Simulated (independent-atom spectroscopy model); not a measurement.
Calculated: specular X-ray reflectivity by Parratt recursion with Névot-Croce roughness and Henke factors; no beam divergence or background; θ is the grazing angle of incidence, not 2θ. Photon energy 6930.3 eV (λ = 1.7890 Å).

**Question.** A film of Au lies on GaAs (density 5.32 g/cm³, roughness 0.63 nm). What thickness, density and surface roughness give this curve?

```
θ (°)  log₁₀ R
  0.1    -0.02
 0.15    -0.03
  0.2    -0.04
 0.25    -0.05
  0.3    -0.07
 0.35    -0.08
  0.4    -0.11
 0.45    -0.14
  0.5    -0.19
 0.55    -0.25
  0.6    -0.35
 0.65    -0.49
  0.7    -0.70
 0.75    -1.01
  0.8    -1.44
 0.85    -1.94
  0.9    -2.09
 0.95    -1.91
    1    -1.80
 1.05    -1.77
  1.1    -1.82
 1.15    -1.94
  1.2    -2.11
 1.25    -2.35
  1.3    -2.66
 1.35    -2.96
  1.4    -3.09
 1.45    -2.99
  1.5    -2.86
 1.55    -2.78
  1.6    -2.76
 1.65    -2.79
  1.7    -2.87
 1.75    -3.00
  1.8    -3.17
 1.85    -3.37
  1.9    -3.58
 1.95    -3.71
    2    -3.72
 2.05    -3.66
  2.1    -3.60
 2.15    -3.57
  2.2    -3.57
 2.25    -3.62
  2.3    -3.69
 2.35    -3.80
  2.4    -3.93
 2.45    -4.07
  2.5    -4.20
 2.55    -4.27
  2.6    -4.30
 2.65    -4.29
  2.7    -4.28
 2.75    -4.28
  2.8    -4.30
 2.85    -4.34
  2.9    -4.41
 2.95    -4.49
    3    -4.59
 3.05    -4.68
```

**Answer.** The curve was made with thickness 8.29 nm, density 17.37 g/cm³ and roughness 0.34 nm. In a fit the fringe spacing fixes the thickness, the fringe contrast, and the critical angle where the film's is the higher one, the density, and the decay at high angle the roughness. Three successive clear minima on this grid, from 0.9° to 2°, give λ/(2Δsin θ) ≈ 9.3 nm without a refraction correction.
